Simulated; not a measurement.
A starting guess for CaF2:

```
CELL_PARAMETERS angstrom
      3.86292     2.23026     3.15406
     -3.86292     2.23026     3.15406
      0.00000    -4.46052     3.15406
ATOMIC_POSITIONS crystal
  Ca 0.00000 0.50000 0.00000
  Ca 0.50000 0.00000 0.00000
  Ca 0.00000 0.00000 0.50000
  Ca 0.50000 0.50000 0.50000
  F  0.00000 0.00000 0.00000
  F  0.25000 0.25000 0.75000
  F  0.75000 0.25000 0.75000
  F  0.75000 0.75000 0.75000
  F  0.25000 0.75000 0.75000
  F  0.75000 0.25000 0.25000
  F  0.75000 0.75000 0.25000
  F  0.25000 0.75000 0.25000
```

Problem. What pressure and largest force component does the unnamed program at the PBE level (PAW) find here?

Solution. 3.5 GPa and 1.96 eV/Å.

Problem. Cell and atoms are relaxed under the start's symmetry. What changes?

Solution. The volume grows by 2.6 % and the energy changes by -310 meV/atom; space group Fm-3m (from R3m). Structure at the end of this first relaxation, on a 5×5×5 k-mesh:
```
CELL_PARAMETERS angstrom
      3.89669     2.24976     3.18165
     -3.89669     2.24976     3.18165
      0.00000    -4.49951     3.18165
ATOMIC_POSITIONS crystal
  Ca 0.97917 0.47917 0.97917
  Ca 0.47917 0.97917 0.97917
  Ca 0.97917 0.97917 0.47917
  Ca 0.47916 0.47916 0.47916
  F  0.22917 0.22917 0.22917
  F  0.22917 0.22917 0.72917
  F  0.72917 0.22916 0.72917
  F  0.72916 0.72916 0.72916
  F  0.22916 0.72917 0.72917
  F  0.72917 0.22917 0.22917
  F  0.72917 0.72917 0.22916
  F  0.22917 0.72917 0.22917
```

Symmetry was held in the PBE relaxation.

Potentials: the earlier of the program's two PAW sets.
